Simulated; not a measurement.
NbP (CsCl type), relaxed and computed with several functionals (plane waves, PAW).

```json
[
 {"functional": "r²SCAN", "a (Å)": "3.108", "ΔH_f (eV/atom)": "-0.68", "B₀ by P(V) fit (GPa)": "195"},
 {"functional": "PBE", "a (Å)": "?", "ΔH_f (eV/atom)": "?", "B₀ by P(V) fit (GPa)": "?"},
 {"functional": "PBEsol", "a (Å)": "3.079", "ΔH_f (eV/atom)": "-0.77", "B₀ by P(V) fit (GPa)": "207"}
]
```

Question: Some entries are withheld; supply them.

Answer: 
- PBE, a (Å): 3.109
- PBE, ΔH_f (eV/atom): -0.68
- PBE, B₀ by P(V) fit (GPa): 191

Constructed cells (a structure type filled with these elements, in neither database checked): NbP, CsCl type. All cells were relaxed under the symmetry of their starts (and spin orders); stability against distortions was not tested throughout. Rows with no word on spin ran without spin polarisation. Scalar-relativistic: spin–orbit coupling is off unless named, which matters more the heavier the elements.

Potentials: the earlier of the program's two PAW sets. The files were generated under PBE; for other functionals the program regenerates the frozen cores, and for LDA and PBEsol the local potential too.

The program is a plane-wave DFT code.

Formation energies count from the lowest solids of the elements computed at the same level, not from gases.
